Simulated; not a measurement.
Unnamed-code input:

Unnamed-code input:
```yaml
crystal:
  lattice:
    - [7.6313253636, 4.405947753, 6.3994842581]
    - [-7.6313253636, 4.405947753, 6.3994842581]
    - [0.0, -8.8118955059, 6.3994842581]
  atoms:
    - { symbol: In, position: [0.7467518892, 0.3352379371, 0.1700914869] }
    - { symbol: In, position: [0.1700914869, 0.7467518892, 0.3352379372] }
    - { symbol: In, position: [0.3352379371, 0.1700914869, 0.7467518892] }
    - { symbol: In, position: [0.8299085131, 0.6647620628, 0.2532481108] }
    - { symbol: In, position: [0.6647620628, 0.2532481108, 0.8299085131] }
    - { symbol: In, position: [0.2532481108, 0.8299085131, 0.6647620628] }
    - { symbol: In, position: [0.1489558898, 0.1150658036, 0.4227742876] }
    - { symbol: In, position: [0.4227742876, 0.1489558898, 0.1150658036] }
    - { symbol: In, position: [0.1150658036, 0.4227742876, 0.1489558898] }
    - { symbol: In, position: [0.5772257124, 0.8849341964, 0.8510441102] }
    - { symbol: In, position: [0.8849341964, 0.8510441102, 0.5772257124] }
    - { symbol: In, position: [0.8510441102, 0.5772257124, 0.8849341964] }
    - { symbol: In, position: [0.4269725433, 0.4269725433, 0.4269725433] }
    - { symbol: In, position: [0.5730274567, 0.5730274567, 0.5730274567] }
    - { symbol: Te, position: [0.0746675099, 0.668147124, 0.5705272316] }
    - { symbol: Te, position: [0.5705272316, 0.0746675099, 0.668147124] }
    - { symbol: Te, position: [0.668147124, 0.5705272316, 0.0746675099] }
    - { symbol: Te, position: [0.4294727684, 0.331852876, 0.9253324901] }
    - { symbol: Te, position: [0.331852876, 0.9253324901, 0.4294727684] }
    - { symbol: Te, position: [0.9253324901, 0.4294727684, 0.331852876] }
    - { symbol: Te, position: [0.8305731743, 0.1694268257, 0.0] }
    - { symbol: Te, position: [0.0, 0.8305731743, 0.1694268257] }
    - { symbol: Te, position: [0.1694268257, 0.0, 0.8305731743] }
    - { symbol: Te, position: [0.5607191189, 0.2272042331, 0.3193295942] }
    - { symbol: Te, position: [0.3193295942, 0.5607191189, 0.2272042331] }
    - { symbol: Te, position: [0.2272042331, 0.3193295942, 0.5607191189] }
    - { symbol: Te, position: [0.6806704058, 0.7727957669, 0.4392808811] }
    - { symbol: Te, position: [0.7727957669, 0.4392808811, 0.6806704058] }
    - { symbol: Te, position: [0.4392808811, 0.6806704058, 0.7727957669] }
    - { symbol: Te, position: [0.908518322, 0.091481678, 0.5] }
    - { symbol: Te, position: [0.5, 0.908518322, 0.091481678] }
    - { symbol: Te, position: [0.091481678, 0.5, 0.908518322] }
    - { symbol: Te, position: [0.1651534431, 0.1651534431, 0.1651534431] }
    - { symbol: Te, position: [0.8348465569, 0.8348465569, 0.8348465569] }
kpoints:
  mp_grid: { grid: [3, 3, 3] }
hamiltonian:
  xc: r2scan
  pseudopotentials: { kind: paw }
scf:
  occupations: { method: gaussian, width: 0.01 }
relax:
  f_tol: 0.01
  max_steps: 60
  cell: { stress_tol: 0.004 }
output: { eigenvalues: true }
```

Output (shortened):

```
Relaxation: its limit of steps is 60 (relax.max_steps)
Pseudopotentials: kind: paw
Pseudopotential: In, paw, valence charge 13
Pseudopotential: Te, paw, valence charge 16
Functional definition: r2SCAN
Crystal: 34 atoms, lattice volume = 1291.028 Å³
Basis set: ecut = 500 eV, 32759 PW (Γ), exchange–correlation on 320×320×320 points (64 copies of the dense FFT grid, shifted against one another)
Bands: 302, of which v1, the nominal top of the filled ones, is band 251 counted from 1 (250 counted from 0)
Symmetry: 6 space group operations
Space group: R32 (ITA 155), of the structure as read, at distance tolerance 1.1e-4 Å
k-points: 6 of 27 (time reversal used)
PAW frozen core: In, regenerated for the run's functional
PAW frozen core: Te, regenerated for the run's functional
Initial wavefunctions: pseudopotential atomic-orbital guess
Eigensolver: davidson
Functional: x = r2scan, c = r2scan; τ floored in thin density (d = 2e-4 eV/Å³)
all-band conjugate gradients solve this SCF's bands
SCF 1 converged in 9 iterations: F = -218477.625658 eV  dr2 = 9.95e-9
relax step   1: F+E_penalty+E_count = -218477.62565809 eV  Δ(F+E_penalty+E_count) = +0.000e0 eV  max|allowed force component| = 1.027e-2 eV/Å  Δτ_max = 0.0000 Å  P = +0.023 GPa  Ω = 1291.028 Å³  (9 SCF iters, dr2 threshold 1.00e-7 eV, accepted)
density extrapolation: transplant  |δρ|_rms = 2.186e-2 e/Å³  SAD shift = 7.042e-3 e/Å³
Crystal: 34 atoms, lattice volume = 1293.530 Å³
Basis set: ecut = 500 eV, 32831 PW (Γ), exchange–correlation on 320×320×320 points (64 copies of the dense FFT grid, shifted against one another)
Initial density: handed on by an earlier stage of this run
Initial wavefunctions: those handed on with the density
SCF 2 converged in 7 iterations: F = -218477.625496 eV  dr2 = 3.49e-9
relax step   2: F+E_penalty+E_count = -218477.62549587 eV  Δ(F+E_penalty+E_count) = +1.622e-4 eV  max|allowed force component| = 1.262e-2 eV/Å  Δτ_max = 0.0051 Å  P = -0.019 GPa  Ω = 1293.530 Å³  energy of the carried Pulay correction = -2.009e-4 eV  (7 SCF …
density extrapolation: transplant  |δρ|_rms = 2.184e-2 e/Å³  SAD shift = 3.078e-3 e/Å³
Crystal: 34 atoms, lattice volume = 1292.425 Å³
Basis set: ecut = 500 eV, 32783 PW (Γ), exchange–correlation on 320×320×320 points (64 copies of the dense FFT grid, shifted against one another)
SCF 3 converged in 7 iterations: F = -218477.625702 eV  dr2 = 6.53e-10
relax step   3: F+E_penalty+E_count = -218477.62570184 eV  Δ(F+E_penalty+E_count) = -2.060e-4 eV  max|allowed force component| = 1.098e-3 eV/Å  Δτ_max = 0.0020 Å  P = -0.002 GPa  Ω = 1292.425 Å³  energy of the carried Pulay correction = -1.122e-4 eV  (7 SCF …
Crystal: 34 atoms, lattice volume = 1292.425 Å³
Initial wavefunctions: pseudopotential atomic-orbital guess (no wavefunctions were taken with the density)
SCF 4 converged in 6 iterations: F = -218477.625805 eV  dr2 = 1.04e-12
relax step   4: F+E_penalty+E_count = -218477.62580528 eV  Δ(F+E_penalty+E_count) = -1.034e-4 eV  max|allowed force component| = 1.098e-3 eV/Å  Δτ_max = 0.0000 Å  P = -0.002 GPa  Ω = 1292.425 Å³  stress off target by 1.86e-3 GPa  SCF on the basis re-selected …
SCF converged after 6 iterations
Stability not checked: this state was not tested for a lower state beside it, because too few of the mixer's solves of this state at the end of the SCF gave a …
Free energy (F): -218477.625805 eV
Harris-Foulkes:  -218477.625805 eV  (|F-HF|=5.82e-11)
Internal energy: -218477.625805 eV  (E = F + TS)
E sigma→0 (E₀):  -218477.625805 eV
Fermi energy:    6.557584 eV
--- Per-component energies (eV) ---
  E_band       = -7325.069958
  E_kinetic    = 6989.879180
  E_local      = -51985.326160  (includes V_loc(G=0)·N_el)
  E_nonlocal   = -1051.093285
  E_hartree    = 27208.433543
  E_xc         = -5102.023051
  E_vxc        = -3706.015110  (∫ρ·V_xc dr)
  E_paw        = -152323.891343  (= ΣΔE_a)
  E_vpaw       = -12229.035129  (= ΣTr[D̂ρ^β])
  E_aug_tail   = -0.000664  (compensation charges beyond the density's cutoff)
  E_vtau       = 239.654168  (kinetic-family band-sum trace: ∫τ·v_τ [+ j·A + Jᵃ·Aᵃ] dr)
  E_ewald      = -42232.818776
  E_core_change = 19.214751  (= ΣΔE_core)
  E_smearing   =  0.000000  (= −TS)
  E_closure    =  0.000000  (closes the sum)
  Σ components = -218477.625805   (vs F -218477.625805, Δ=0.00e0)
--- Forces (eV/Å), atoms counted from 1 ---
  atom   1  In    -0.00088245    -0.00050778    -0.00082496
  atom   2  In     0.00088098    -0.00051034    -0.00082496
  atom   3  In     0.00000148     0.00101812    -0.00082496
  atom   4  In     0.00000148    -0.00101812     0.00082496
  atom   5  In    -0.00088245     0.00050778     0.00082496
  atom   6  In     0.00088098     0.00051034     0.00082496
  atom   7  In     0.00073500    -0.00014812    -0.00109788
  atom   8  In    -0.00023923     0.00071059    -0.00109788
  atom   9  In    -0.00049578    -0.00056247    -0.00109788
  atom  10  In    -0.00049578     0.00056247     0.00109788
  atom  11  In     0.00073500     0.00014812     0.00109788
  atom  12  In    -0.00023923    -0.00071059     0.00109788
  atom  13  In     0.00000000     0.00000000    -0.00061443
  atom  14  In     0.00000000     0.00000000     0.00061443
  atom  15  Te    -0.00012936    -0.00007747    -0.00005584
  atom  16  Te     0.00013177    -0.00007330    -0.00005584
  atom  17  Te    -0.00000241     0.00015077    -0.00005584
  atom  18  Te    -0.00000241    -0.00015077     0.00005584
  atom  19  Te    -0.00012936     0.00007747     0.00005584
  atom  20  Te     0.00013177     0.00007330     0.00005584
  atom  21  Te     0.00008655     0.00000000     0.00000000
  atom  22  Te    -0.00004328     0.00007496     0.00000000
  atom  23  Te    -0.00004328    -0.00007496     0.00000000
  atom  24  Te    -0.00059146     0.00057320     0.00055336
  atom  25  Te    -0.00020068    -0.00079882     0.00055336
  atom  26  Te     0.00079214     0.00022562     0.00055336
  atom  27  Te     0.00079214    -0.00022562    -0.00055336
  atom  28  Te    -0.00059146    -0.00057320    -0.00055336
  atom  29  Te    -0.00020068     0.00079882    -0.00055336
  atom  30  Te     0.00006906     0.00000000     0.00000000
  atom  31  Te    -0.00003453     0.00005981     0.00000000
  atom  32  Te    -0.00003453    -0.00005981     0.00000000
  atom  33  Te     0.00000000     0.00000000     0.00015000
  atom  34  Te     0.00000000     0.00000000    -0.00015000
  max |Σ_I F_I| component: 1.95e-17 eV/Å
--- Stress (GPa, compression-positive) ---
       -0.001808       0.000000       0.000000
        0.000000      -0.001808       0.000000
        0.000000       0.000000      -0.001862
  P = ⅓ Tr σ = -0.0018 GPa (-0.018 kbar)
  The stress holds the Pulay correction. Without it, at fixed plane waves, as pw.x and ABINIT print it: P = -0.0147 GPa
  The stress includes an estimate of the error left by incomplete SCF convergence (largest component  0.0000 GPa …
--- Band table (eV; the first three rows and the last of 6) ---
  k-point 0: bands = ["-31.4623", "-31.4622", "-31.4622", "-31.4615", "-31.4615", "-31.4615", "-31.4566", "-31.4566", "-31.4566", "-31.4564", "-31.4564", "-31.4563", "-31.4288", "-31.4288", "-31.4287", "-31.4281", "-31.4279", "-31.4279", "-31.4256", …
  k-point 1: bands = ["-31.4623", "-31.4623", "-31.4622", "-31.4615", "-31.4615", "-31.4615", "-31.4566", "-31.4566", "-31.4566", "-31.4564", "-31.4564", "-31.4563", "-31.4289", "-31.4288", "-31.4287", "-31.4280", "-31.4280", "-31.4279", "-31.4256", …
  k-point 2: bands = ["-31.4623", "-31.4623", "-31.4622", "-31.4615", "-31.4615", "-31.4615", "-31.4566", "-31.4566", "-31.4566", "-31.4564", "-31.4563", "-31.4563", "-31.4289", "-31.4288", "-31.4287", "-31.4280", "-31.4280", "-31.4279", "-31.4256", …
  k-point 5: bands = ["-31.4623", "-31.4623", "-31.4622", "-31.4615", "-31.4615", "-31.4615", "-31.4566", "-31.4566", "-31.4566", "-31.4564", "-31.4564", "-31.4563", "-31.4289", "-31.4288", "-31.4287", "-31.4280", "-31.4280", "-31.4279", "-31.4256", …
  band table: 302 of 302 bands, residual norms ≤ 1.0e-3 eV
--- Relaxed structure (3 steps of the walk, 3 accepted, 1 SCFs on fresh bases) ---
  F+E_penalty+E_count = -218477.62580528 eV   max|allowed force component| = 1.098e-3 eV/Å   (the final SCF, on the basis selected at the relaxed cell)
to start a new deck from the relaxed geometry:
  cell:  # Å, volume = 1292.4247 Å³
    - [7.634416244329178, 4.407732273785774, 6.401223150679162]
    - [-7.634416244329178, 4.407732273785774, 6.401223150679162]
    - [0.0, -8.815464547521533, 6.4012231507136]
  atoms:
    - { symbol: In, position: [0.7465343192872216, 0.3352851366636862, 0.1701316095469279] }
    - { symbol: In, position: [0.17013160954692802, 0.7465343192872216, 0.3352851366636861] }
    - { symbol: In, position: [0.3352851366636861, 0.170131609546928, 0.7465343192872218] }
    - { symbol: In, position: [0.8298683904530721, 0.6647148633363142, 0.2534656807127783] }
    - { symbol: In, position: [0.6647148633363141, 0.2534656807127786, 0.8298683904530723] }
    - { symbol: In, position: [0.25346568071277853, 0.8298683904530721, 0.6647148633363141] }
    - { symbol: In, position: [0.14895019505056303, 0.11494170148417976, 0.42265873385837377] }
    - { symbol: In, position: [0.4226587338583738, 0.14895019505056306, 0.1149417014841797] }
    - { symbol: In, position: [0.11494170148417976, 0.4226587338583738, 0.14895019505056306] }
    - { symbol: In, position: [0.5773412661416263, 0.8850582985158203, 0.851049804949437] }
    - { symbol: In, position: [0.8850582985158204, 0.8510498049494372, 0.5773412661416264] }
    - { symbol: In, position: [0.851049804949437, 0.5773412661416264, 0.8850582985158204] }
    - { symbol: In, position: [0.42700192696342393, 0.42700192696342393, 0.4270019269634238] }
    - { symbol: In, position: [0.5729980730365761, 0.5729980730365761, 0.5729980730365762] }
    - { symbol: Te, position: [0.0746839826943172, 0.6682386326186759, 0.570615817448878] }
    - { symbol: Te, position: [0.570615817448878, 0.07468398269431731, 0.668238632618676] }
    - { symbol: Te, position: [0.668238632618676, 0.570615817448878, 0.07468398269431725] }
    - { symbol: Te, position: [0.42938418255112215, 0.3317613673813244, 0.9253160173056829] }
    - { symbol: Te, position: [0.33176136738132433, 0.9253160173056829, 0.429384182551122] }
    - { symbol: Te, position: [0.9253160173056828, 0.4293841825511222, 0.3317613673813241] }
    - { symbol: Te, position: [0.8303676329712631, 0.169632367028737, 0.0] }
    - { symbol: Te, position: [1.1102230246251565e-16, 0.8303676329712633, 0.16963236702873682] }
    - { symbol: Te, position: [0.1696323670287369, 0.0, 0.8303676329712633] }
    - { symbol: Te, position: [0.5606305665614548, 0.2271856711568397, 0.3192910418976811] }
    - { symbol: Te, position: [0.31929104189768115, 0.5606305665614548, 0.22718567115683966] }
    - { symbol: Te, position: [0.2271856711568397, 0.3192910418976811, 0.5606305665614548] }
    - { symbol: Te, position: [0.6807089581023192, 0.7728143288431606, 0.43936943343854534] }
    - { symbol: Te, position: [0.7728143288431604, 0.4393694334385454, 0.680708958102319] }
    - { symbol: Te, position: [0.4393694334385453, 0.6807089581023189, 0.7728143288431604] }
    - { symbol: Te, position: [0.9086089138572027, 0.09139108614279762, 0.5] }
    - { symbol: Te, position: [0.5000000000000001, 0.9086089138572027, 0.0913910861427975] }
    - { symbol: Te, position: [0.09139108614279756, 0.5, 0.9086089138572027] }
    - { symbol: Te, position: [0.1651188144625751, 0.1651188144625751, 0.16511881446257506] }
    - { symbol: Te, position: [0.8348811855374251, 0.8348811855374251, 0.834881185537425] }
```

Cost: roughly 40 core-minutes on shared cores.

The workflow started from a Materials Project entry (that database holds measured and hypothetical structures alike); the Crystallography Open Database files this formula in space group No. 155, but the cells were not matched. Its standing as an ambient phase is unchecked. The r²SCAN relaxation kept the symmetry of its start; whether a distortion lowers the energy is not shown. Scalar-relativistic: spin–orbit coupling is off unless named, which matters more the heavier the elements.

Potentials: the later of the program's two PAW sets.

The unnamed code is a plane-wave DFT program.
